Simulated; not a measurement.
A: CsCl (CsCl type), a = b = c = 4.0687 Å, α = β = γ = 90.00°
B: CuCl (zinc blende), a = 5.2900 Å, b = 5.2900 Å, c = 5.2900 Å, α = 90.00°, β = 90.00°, γ = 90.00°
C: AgI (zinc blende), a = b = c = 6.450 Å, α = β = γ = 90.00°
D: Sn (diamond), a = b = c = 6.5400 Å, α = β = γ = 90.00°
E: Ta$_{4}$GaSe$_{8}$ (space group F-43m), a = b = c = 10.3374 Å, α = β = γ = 90.00°

Scan: energy against volume (even scaling of the relaxed cell, symmetry kept). All come from one method, each on a k mesh of its own. All were relaxed with their symmetry unable to fall. CuCl is run without spin polarisation. Spin-orbit coupling is left out. Ta4GaSe8 is run without spin polarisation. The relaxation of CuCl began in R3m and ended in this group.

**Question.** Put the candidates in order of bulk modulus (fitted), lowest first, for PBEsol (plane waves to 420 eV, PAW, scalar-relativistic).

**Answer.** A (18.5 GPa), C (34.2 GPa), D (41.4 GPa), B (62.7 GPa), E (83.1 GPa)

(A scan under strain: stresses follow from slopes of the energy per volume, elastic moduli from its curvatures.)
